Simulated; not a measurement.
Input:

Input:
```yaml
crystal:
  lattice:
    - [2.9800001285, 0.0, 0.0]
    - [-1.4900000642, 2.5807558145, 0.0]
    - [0.0, 0.0, 5.62028]
  atoms:
    - { symbol: Cd, position: [0.3333333333, 0.6666666667, 0.75] }
    - { symbol: Cd, position: [0.6666666667, 0.3333333333, 0.25] }
kpoints:
  mp_grid: { grid: [13, 13, 6] }
basis: { xc_grid: 2 }
hamiltonian:
  xc: pbesol
  pseudopotentials: { kind: paw }
scf:
  occupations: { method: gaussian, width: 0.1 }
relax:
  f_tol: 0.02
  max_steps: 150
  cell: {}
output: { eigenvalues: true }
```

Output (shortened):

```
Pseudopotential: Cd, paw, valence charge 20
Functional definition: PBEsol
Crystal: 2 atoms, lattice volume = 43.224 Å³
Basis set: ecut = 420 eV, 835 PW (Γ), exchange–correlation on 40×40×80 points (8 copies of the dense FFT grid, shifted against one another)
Bands: 24, of which v1, the nominal top of the filled ones, is band 20 counted from 1 (19 counted from 0)
Symmetry: 24 space group operations
Space group: P63/mmc (ITA 194), of the structure as read, at distance tolerance 3.5e-5 Å
k-points: 84 of 1014
SCF iter   1: F=—  HF=-16368.130810 eV  |F-HF|=—  |Δ(HF+E_count)|=         —  Δρ=5.94e-3  dr2=1.37e-2  ethr=1.77e-3  ⟨swp⟩=5.5  Hψ=7692  notcnv=0
preconditioner: auto → Kerker (q_TF=auto, 2.693 Å⁻¹)
SCF iter   2: F=—  HF=-16368.127111 eV  |F-HF|=—  |Δ(HF+E_count)|=   3.70e-3  Δρ=1.82e-3  dr2=1.73e-3  ethr=3.42e-5  ⟨swp⟩=2.6  Hψ=4007  notcnv=0
SCF iter   3: F=—  HF=-16368.126538 eV  |F-HF|=—  |Δ(HF+E_count)|=   5.73e-4  Δρ=6.78e-4  dr2=2.03e-4  ethr=4.33e-6  ⟨swp⟩=2.0  Hψ=2721  notcnv=0
SCF iter   4: F=—  HF=-16368.126473 eV  |F-HF|=—  |Δ(HF+E_count)|=   6.53e-5  Δρ=1.48e-4  dr2=8.59e-6  ethr=5.08e-7  ⟨swp⟩=2.2  Hψ=2988  notcnv=0
SCF iter   5: F=—  HF=-16368.126508 eV  |F-HF|=—  |Δ(HF+E_count)|=   3.50e-5  Δρ=3.23e-5  dr2=4.62e-7  ethr=2.15e-8  ⟨swp⟩=2.6  Hψ=3032  notcnv=0
SCF iter   6: F=-16368.126508 eV  HF=-16368.126508 eV  |F-HF|=1.24e-9  |Δ(HF+E_count)|=   4.37e-8  Δρ=4.73e-6  dr2=9.40e-9  ethr=2.50e-10  ⟨swp⟩=5.2  Hψ=8135  notcnv=0
SCF 1 converged in 6 iterations: F = -16368.126508 eV  dr2 = 9.40e-9
relax step   1: F+E_penalty+E_count = -16368.12650781 eV  Δ(F+E_penalty+E_count) = +0.000e0 eV  max|allowed force component| = 1.110e-16 eV/Å  Δτ_max = 0.0000 Å  P = -1.714 GPa  Ω = 43.224 Å³  (6 SCF iters, dr2 threshold 1.00e-7 eV, accepted)
Crystal: 2 atoms, lattice volume = 41.504 Å³
Basis set: ecut = 420 eV, 799 PW (Γ), exchange–correlation on 40×40×80 points (8 copies of the dense FFT grid, shifted against one another)
iter 1 solved again at ethr=5.30e-6 eV; its pass at ethr=3.10e-3 eV (dr2=2.12e-3 eV) is discarded
SCF iter   1: F=—  HF=-16368.135076 eV  |F-HF|=—  |Δ(HF+E_count)|=         —  Δρ=2.24e-3  dr2=2.27e-3  ethr=5.30e-6  ⟨swp⟩=1.0  Hψ=9828  notcnv=0
preconditioner: auto → none
SCF iter   2: F=—  HF=-16368.134369 eV  |F-HF|=—  |Δ(HF+E_count)|=   7.07e-4  Δρ=9.00e-4  dr2=1.48e-4  ethr=5.30e-6  ⟨swp⟩=2.1  Hψ=3059  notcnv=0
SCF iter   3: F=—  HF=-16368.134312 eV  |F-HF|=—  |Δ(HF+E_count)|=   5.65e-5  Δρ=2.57e-4  dr2=2.01e-5  ethr=3.70e-7  ⟨swp⟩=2.0  Hψ=3394  notcnv=0
SCF iter   4: F=—  HF=-16368.134305 eV  |F-HF|=—  |Δ(HF+E_count)|=   7.14e-6  Δρ=4.24e-5  dr2=4.05e-7  ethr=5.02e-8  ⟨swp⟩=2.1  Hψ=3179  notcnv=0
SCF iter   5: F=-16368.134305 eV  HF=-16368.134305 eV  |F-HF|=3.75e-10  |Δ(HF+E_count)|=   5.33e-8  Δρ=3.20e-6  dr2=2.05e-9  ethr=5.00e-10  ⟨swp⟩=4.7  Hψ=7204  notcnv=0
SCF 2 converged in 5 iterations: F = -16368.134305 eV  dr2 = 2.05e-9
relax step   2: F+E_penalty+E_count = -16368.13430485 eV  Δ(F+E_penalty+E_count) = -7.797e-3 eV  max|allowed force component| = 2.220e-16 eV/Å  Δτ_max = 0.0000 Å  P = +0.571 GPa  Ω = 41.504 Å³  energy of the carried Pulay correction = +4.453e-4 eV  (5 SCF …
Crystal: 2 atoms, lattice volume = 41.802 Å³
iter 1 solved again at ethr=1.46e-7 eV; its pass at ethr=3.10e-3 eV (dr2=5.85e-5 eV) is discarded
SCF iter   1: F=—  HF=-16368.135299 eV  |F-HF|=—  |Δ(HF+E_count)|=         —  Δρ=4.98e-4  dr2=1.08e-4  ethr=1.46e-7  ⟨swp⟩=2.5  Hψ=9886  notcnv=0
preconditioner: auto → Resta (q_TF=auto, 2.708 Å⁻¹)
SCF iter   2: F=—  HF=-16368.135283 eV  |F-HF|=—  |Δ(HF+E_count)|=   1.54e-5  Δρ=1.84e-4  dr2=1.54e-5  ethr=1.46e-7  ⟨swp⟩=2.0  Hψ=2944  notcnv=0
SCF iter   3: F=—  HF=-16368.135279 eV  |F-HF|=—  |Δ(HF+E_count)|=   4.64e-6  Δρ=7.27e-5  dr2=2.15e-6  ethr=3.47e-8  ⟨swp⟩=2.2  Hψ=2816  notcnv=0
SCF iter   4: F=-16368.135278 eV  HF=-16368.135278 eV  |F-HF|=2.48e-8  |Δ(HF+E_count)|=   3.83e-7  Δρ=1.44e-5  dr2=6.72e-8  ethr=4.50e-10  ⟨swp⟩=2.6  Hψ=7171  notcnv=0
SCF 3 converged in 4 iterations: F = -16368.135278 eV  dr2 = 6.72e-8
relax step   3: F+E_penalty+E_count = -16368.13527821 eV  Δ(F+E_penalty+E_count) = -9.734e-4 eV  max|allowed force component| = 1.064e-16 eV/Å  Δτ_max = 0.0000 Å  P = +0.023 GPa  Ω = 41.802 Å³  energy of the carried Pulay correction = +3.632e-4 eV  (4 SCF …
Crystal: 2 atoms, lattice volume = 41.780 Å³
iter 1 solved again at ethr=5.34e-8 eV; its pass at ethr=3.10e-3 eV (dr2=2.13e-5 eV) is discarded
SCF iter   1: F=—  HF=-16368.135404 eV  |F-HF|=—  |Δ(HF+E_count)|=         —  Δρ=1.08e-4  dr2=6.21e-6  ethr=5.34e-8  ⟨swp⟩=2.4  Hψ=9706  notcnv=0
preconditioner: auto → Kerker (q_TF=auto, 2.709 Å⁻¹)
SCF iter   2: F=—  HF=-16368.135417 eV  |F-HF|=—  |Δ(HF+E_count)|=   1.33e-5  Δρ=7.64e-5  dr2=3.27e-6  ethr=1.55e-8  ⟨swp⟩=1.0  Hψ=2016  notcnv=0
SCF iter   3: F=-16368.135416 eV  HF=-16368.135416 eV  |F-HF|=2.12e-8  |Δ(HF+E_count)|=   7.46e-7  Δρ=1.08e-5  dr2=3.30e-8  ethr=2.81e-10  ⟨swp⟩=3.8  Hψ=8222  notcnv=0
SCF 4 converged in 3 iterations: F = -16368.135416 eV  dr2 = 3.30e-8
relax step   4: F+E_penalty+E_count = -16368.13541646 eV  Δ(F+E_penalty+E_count) = -1.382e-4 eV  max|allowed force component| = 2.313e-16 eV/Å  Δτ_max = 0.0000 Å  P = -0.012 GPa  Ω = 41.780 Å³  energy of the carried Pulay correction = +3.661e-4 eV  (3 SCF …
Crystal: 2 atoms, lattice volume = 41.780 Å³
iter 1 solved again at ethr=2.39e-9 eV; its pass at ethr=3.10e-3 eV (dr2=9.56e-7 eV) is discarded
SCF iter   1: F=—  HF=-16368.135016 eV  |F-HF|=—  |Δ(HF+E_count)|=         —  Δρ=8.53e-5  dr2=5.64e-7  ethr=2.39e-9  ⟨swp⟩=3.6  Hψ=13304  notcnv=0
preconditioner: auto → Kerker (q_TF=auto, 2.709 Å⁻¹)
SCF iter   2: F=—  HF=-16368.135030 eV  |F-HF|=—  |Δ(HF+E_count)|=   1.38e-5  Δρ=4.04e-5  dr2=1.42e-7  ethr=1.41e-9  ⟨swp⟩=2.0  Hψ=3113  notcnv=0
SCF iter   3: F=—  HF=-16368.135030 eV  |F-HF|=—  |Δ(HF+E_count)|=   2.96e-8  Δρ=1.10e-5  dr2=1.86e-8  ethr=3.56e-10  ⟨swp⟩=2.0  Hψ=3700  notcnv=0
SCF iter   4: F=—  HF=-16368.135030 eV  |F-HF|=—  |Δ(HF+E_count)|=   1.27e-9  Δρ=1.29e-6  dr2=6.61e-10  ethr=4.65e-11  ⟨swp⟩=2.1  Hψ=2994  notcnv=0
SCF iter   5: F=—  HF=-16368.135030 eV  |F-HF|=—  |Δ(HF+E_count)|=  3.64e-11  Δρ=2.63e-7  dr2=4.17e-11  ethr=1.65e-12  ⟨swp⟩=2.5  Hψ=3559  notcnv=0
SCF iter   6: F=-16368.135030 eV  HF=-16368.135030 eV  |F-HF|=7.28e-12  |Δ(HF+E_count)|=  1.09e-11  Δρ=6.03e-8  dr2=1.09e-12  ethr=1.00e-12  ⟨swp⟩=4.9  Hψ=6875  notcnv=0
SCF 5 converged in 6 iterations: F = -16368.135030 eV  dr2 = 1.09e-12
relax step   5: F+E_penalty+E_count = -16368.13503033 eV  Δ(F+E_penalty+E_count) = +3.861e-4 eV  max|allowed force component| = 2.591e-16 eV/Å  Δτ_max = 0.0000 Å  P = -0.008 GPa  Ω = 41.780 Å³  stress off target by 1.01e-2 GPa  SCF on the basis re-selected at …
basis re-selected at this cell: Δ(F+E_penalty+E_count) = +3.861e-4 eV, ΔP = +0.003 GPa vs the last step
the relaxation is at rest under the 24 symmetry operations that the run kept from its start: a minimum is not shown …
SCF converged after 6 iterations
Free energy (F): -16368.135030 eV
Harris-Foulkes:  -16368.135030 eV  (|F-HF|=7.28e-12)
Internal energy: -16368.133478 eV  (E = F + TS)
E sigma→0 (E₀):  -16368.134254 eV
Entropy (-TS):   -0.001552 eV (-0.776 meV/atom)
Fermi energy:    15.164926 eV
--- Per-component energies (eV) ---
  E_band       = -770.559919
  E_kinetic    = 1009.931480
  E_local      = -5762.755889  (includes V_loc(G=0)·N_el)
  E_nonlocal   = 70.262437
  E_hartree    = 2715.272162
  E_xc         = -352.107691
  E_vxc        = -443.683959  (∫ρ·V_xc dr)
  E_paw        = -8024.891539  (= ΣΔE_a)
  E_vpaw       = -1074.858377  (= ΣTr[D̂ρ^β])
  E_aug_tail   = 0.000027  (compensation charges beyond the density's cutoff)
  E_ewald      = -6024.528383
  E_core_change = 0.683919  (= ΣΔE_core)
  E_smearing   = -0.001552  (= −TS)
  E_closure    = 0.000000  (closes the sum)
  Σ components = -16368.135030   (vs F -16368.135030, Δ=0.00e0)
  [band-id]    e_kinetic+e_local+e_nonlocal+2·e_hartree+e_vxc+e_vpaw+e_augmentation_tail = -770.559958   (vs E_band -770.559919, Δ=-3.92e-5)
--- Forces (eV/Å), atoms counted from 1 ---
  atom   1  Cd     0.00000000     0.00000000     0.00000000
  atom   2  Cd     0.00000000     0.00000000     0.00000000
  max |Σ_I F_I| component: 1.85e-17 eV/Å
--- Stress (GPa, compression-positive) ---
       -0.007618       0.000000       0.000000
        0.000000      -0.007618       0.000000
        0.000000       0.000000      -0.010068
  P = ⅓ Tr σ = -0.0084 GPa (-0.084 kbar)
--- Band table (eV; the first three rows and the last of 84) ---
  k-point 0: bands = ["-87.8618", "-87.8602", "-48.9532", "-48.9285", "-48.9119", "-48.9119", "-48.9091", "-48.9091", "5.1910", "5.5000", "5.8837", "5.8837", "5.9443", "5.9443", "6.0306", "6.4184", "6.4184", "6.7142", "6.7142", "11.9830", "12.3152", …
  k-point 1: bands = ["-87.8617", "-87.8603", "-48.9515", "-48.9302", "-48.9117", "-48.9117", "-48.9093", "-48.9093", "5.2115", "5.4799", "5.8813", "5.8813", "5.9353", "5.9353", "6.2052", "6.4448", "6.4448", "6.6995", "6.6995", "10.3179", "14.2604", …
  k-point 2: bands = ["-87.8614", "-87.8606", "-48.9470", "-48.9347", "-48.9112", "-48.9112", "-48.9098", "-48.9098", "5.2678", "5.4233", "5.8811", "5.8811", "5.9138", "5.9138", "6.5107", "6.5107", "6.6562", "6.6562", "6.7293", "8.7991", "16.6129", "21.8827", …
  k-point 83: bands = ["-87.8560", "-87.8560", "-48.9552", "-48.9552", "-48.9469", "-48.9469", "-48.9322", "-48.9322", "5.6467", "5.6467", "5.8583", "5.8583", "6.0536", "6.0536", "6.2714", "6.2714", "6.7154", "6.7154", "15.2311", "15.2311", "17.1192", …
--- Relaxed structure (4 steps of the walk, 4 accepted, 1 SCFs on fresh bases) ---
  F+E_penalty+E_count = -16368.13503033 eV   max|allowed force component| = 2.591e-16 eV/Å   (the final SCF, on the basis selected at the relaxed cell)
  cell:  # Å, volume = 41.7803 Å³
    - [2.9622726218290834, -2.8695941209108223e-11, 0.0]
    - [-1.4811363108896907, 2.5654033434534678, 1.3244918048041207e-18]
    - [0.0, 2.884432056202036e-18, 5.497830150470809]
  atoms:
    - { symbol: Cd, position: [0.33333333333333326, 0.6666666666666666, 0.7499999999999999] }
    - { symbol: Cd, position: [0.6666666666666665, 0.33333333333333326, 0.24999999999999994] }
```

Cost: very roughly 15 core-seconds on shared cores.

Space group P6_3/mmc (hcp (Mg type)). Symmetry was held in the PBEsol relaxation. Scalar-relativistic: spin–orbit coupling is off unless named, which matters more the heavier the elements.

Potentials: the later of the program's two PAW sets.

The program is a plane-wave DFT code.
